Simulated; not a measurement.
Formation energies at 0 K from plane-wave PAW r²SCAN, against the elements in the same set-up, with no fitted corrections:

| phase | ΔH_f (eV/atom) |
|---|---|
| HfNi2, cubic Laves (MgCu2 type) | -0.459 |
| HfNi, Cmcm (Hf on 4c, Ni on 4c) | -0.501 |

Task: Is Hf2Ni, I4/mcm (Ni on 4a, Hf on 8h) stable against these phases and the elements? Estimate its formation energy too.

Result: Its ΔH_f is -0.321 eV/atom. The lowest competing mixture is 0.67 HfNi + 0.33 Hf (fractions of atoms) at -0.334 eV/atom, so it lies 13 meV/atom above it and is unstable at this level at 0 K. In experiment, Hf2Ni of this structure (CuAl2 type) is a known compound of the Hf–Ni system, so the small positive value shouldn't be read as proof that it decomposes. The full set behind this holds at least three quarters of the ordered compounds of these elements in the selection from the Crystallography Open Database that was checked; others could change the result.

Standing as an ambient phase not checked: HfNi2, cubic Laves (MgCu2 type); HfNi, Cmcm (Hf on 4c, Ni on 4c). Began spin-polarised and lost the moments: Hf2Ni, I4/mcm (Ni on 4a, Hf on 8h); HfNi2, cubic Laves (MgCu2 type). All cells were relaxed under the symmetry of their starts (and spin orders); stability against distortions was not tested throughout. Rows with no word on spin ran without spin polarisation. Spin–orbit coupling is left out wherever it is not named.

Potentials: the later of the program's two PAW sets.

Formation energies count from the lowest solids of the elements computed at the same level, not from gases.
